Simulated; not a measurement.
## Two-dimensional Hf$_{2}$S, first-principles data

Hf$_{2}$S:
```
CELL_PARAMETERS angstrom
      3.43717     0.00000     0.00000
     -1.71858     2.97667     0.00000
      0.00000     0.00000    32.00000
ATOMIC_POSITIONS crystal
  Hf 0.66667 0.33333 0.45480
  S  0.00000 0.00000 0.50000
  Hf 0.33333 0.66667 0.54520
```
The layer is periodic in x and y and isolated along z.

Method: r²SCAN+D4 in a plane-wave PAW code. Lattice and atoms are relaxed at this level; other levels are named.

### Structure

| Quantity | Result |
|---|---|
| In-plane lattice | a = 3.437 Å |
| Distance between the outermost nuclei | 2.89 Å |

### Electronic structure

| Quantity | Result |
|---|---|
| Electronic character | metallic |
| Work function | 4.45 eV |
| Gap with spin–orbit coupling | none |

### Charges

| Item | Result |
|---|---|
| Bader charges | Hf +0.97, S -1.93 e |

Space group P-3m1 (1T M2X-type). The layer was typed in or built on a layer type; whether it exists free-standing was not checked. The r²SCAN+D4 relaxation kept the symmetry of its start; its stability against distortions is not shown here. No spin polarisation was allowed. Spin–orbit coupling is left out wherever it is not named.

Potentials: the later of the program's two PAW sets.
